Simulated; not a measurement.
### Question
CoSi in space group P2_13 (No. 198; Co on 4a, Si on 4a) is relaxed with the unnamed program at the PBEsol level (PAW). What lattice parameters of the conventional cell result?

### Answer
a = 4.386 Å.

### Question
Give the free coordinates with the occupied sites.

### Answer
In one choice of origin and axes:

| atom | site | symmetry | x | y | z |
|---|---|---|---|---|---|
| Co | 4a | .3. | 0.1457 | 0.1457 | 0.1457 |
| Si | 4a | .3. | 0.8433 | 0.8433 | 0.8433 |

### Question
Is it a metal or does it have a gap at this level?

### Answer
No gap at this level.

The PBEsol relaxation kept the symmetry of its start; of distortions, only those at the zone centre were tested. The workflow began spin-polarised and lost its moments.

Potentials: the later of the program's two PAW sets.
